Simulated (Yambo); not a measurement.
## Optical response of SiO2

```xyz
12
Lattice="5.4597 -4.2195 0.0000 5.4597 4.2195 0.0000 -2.0553 0.0000 4.6510" Properties=species:S:1:pos:R:3 pbc="T T T"
O      0.7764    -0.3225     2.7512
O      8.0876     0.3225     1.8998
O      7.0599    -0.3225     4.2253
O      1.8041     0.3225     0.4257
O      3.9182     2.8643     3.4883
O      4.9459    -2.8643     1.1628
O      1.7022     2.1097     2.3255
O      2.7299    -2.1097     0.0000
Si     8.9510     0.8684     0.6525
Si    -0.0869    -0.8684     3.9985
Si     0.9408     0.8684     1.6730
Si     7.9233    -0.8684     2.9780
```

Yambo, RPA with local fields on PBEsol bands; 4×4×4 mesh, 157 bands, 3 Ry local-field block, 0.2 eV broadening; field along x.

| E (eV) | Im ε | Re ε | Im ε, independent particles |
|---|---|---|---|
| 0.0 | 0.00 | 1.93 | 0.00 |
| 0.6 | 0.00 | 1.93 | 0.00 |
| 1.2 | 0.00 | 1.94 | 0.00 |
| 1.9 | 0.00 | 1.95 | 0.01 |
| 2.5 | 0.01 | 1.97 | 0.01 |
| 3.1 | 0.01 | 1.99 | 0.01 |
| 3.8 | 0.01 | 2.02 | 0.01 |
| 4.4 | 0.01 | 2.06 | 0.02 |
| 5.0 | 0.02 | 2.11 | 0.02 |
| 5.6 | 0.03 | 2.18 | 0.03 |
| 6.2 | 0.04 | 2.28 | 0.05 |
| 6.9 | 0.07 | 2.43 | 0.08 |
| 7.5 | 0.17 | 2.68 | 0.21 |
| 8.1 | 0.50 | 2.92 | 0.62 |
| 8.8 | 1.03 | 2.87 | 1.26 |
| 9.4 | 1.43 | 2.63 | 1.78 |
| 10.0 | 1.59 | 2.19 | 1.97 |
| 10.6 | 1.59 | 1.66 | 1.87 |
| 11.2 | 1.33 | 1.58 | 1.66 |
| 11.9 | 1.16 | 1.58 | 1.55 |
| 12.5 | 1.25 | 1.69 | 1.68 |
| 13.1 | 1.42 | 1.52 | 1.81 |
| 13.8 | 1.22 | 1.42 | 1.50 |
| 14.4 | 1.58 | 1.49 | 2.09 |
| 15.0 | 1.48 | 0.84 | 1.78 |
| 15.6 | 1.16 | 0.92 | 1.52 |
| 16.2 | 1.17 | 0.97 | 1.49 |
| 16.9 | 1.12 | 0.82 | 1.34 |
| 17.5 | 0.99 | 0.74 | 1.23 |
| 18.1 | 0.96 | 0.73 | 1.25 |
| 18.8 | 0.85 | 0.70 | 1.08 |
| 19.4 | 0.77 | 0.76 | 1.00 |
| 20.0 | 0.75 | 0.74 | 0.92 |

Structure narrower than a few tenths of an eV can come from the finite k mesh. Convergence of the RPA response with its 4×4×4 mesh was not tested. No excitonic effects at this level.

Geometry of the Materials Project entry, not relaxed at this level.

This is not the ordinary phase of the substance.
